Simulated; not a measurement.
PdI2:
```
CELL_PARAMETERS angstrom
      6.71197     0.00000     0.00000
      0.00000     8.33729     0.00000
      0.00000     0.00000     3.85169
ATOMIC_POSITIONS crystal
  Pd 0.00000 0.00000 0.00000
  Pd 0.50000 0.50000 0.50000
  I  0.28849 0.36987 0.00000
  I  0.71151 0.63013 0.00000
  I  0.78849 0.13013 0.50000
  I  0.21151 0.86987 0.50000
```

Relaxed with r²SCAN+D4. Special points in fractions of this cell's reciprocal vectors: Γ (0.000, 0.000, 0.000); X (0.500, 0.000, 0.000); S (0.500, 0.500, 0.000); Y (0.000, 0.500, 0.000); Z (0.000, 0.000, 0.500); U (0.500, 0.000, 0.500); R (0.500, 0.500, 0.500); T (0.000, 0.500, 0.500).

Task: List the band energies nearest the valence-band maximum at these points for r²SCAN+D4 (plane waves, PAW).

Result: In eV from the valence-band maximum; about four levels below and three above (degenerate sets whole), none deeper than 8.9 eV; points with the same levels are listed once.

```csv
k,below,above
Γ,-0.84 -0.62 -0.49 -0.01,1.75 1.87 4.65
X,-0.30 -0.30 -0.15 -0.15,1.75 1.75 5.07 5.07
S,-0.92 -0.92 -0.07 -0.07,1.75 1.75 5.90 5.90
Y,-0.56 -0.56 -0.32 -0.32,1.81 1.81 5.77 5.77
Z,-0.73 -0.73 -0.13 -0.13,1.31 1.31 4.50 4.50
U,-1.02 -1.02 -0.37 -0.37,1.66 1.66 5.04 5.04
R,-0.68 -0.68 -0.38 -0.38,1.36 1.36 4.52 4.52
T,-1.03 -1.03 0.00 0.00,1.58 1.58 4.67 4.67
```

Space group Pnnm. The first step of the workflow began from a Materials Project structure, measured or hypothetical; the Crystallography Open Database copy checked does not list it. COD files the formula under space group No. 14. Whether it is the stable phase at ambient conditions was not checked. The cell was relaxed with r²SCAN+D4 under the symmetry of its start; whether a distortion lowers the energy is not shown. No spin polarisation was allowed. Scalar-relativistic: spin–orbit coupling is off unless named, which matters more the heavier the elements.

Potentials: the later of the program's two PAW sets.
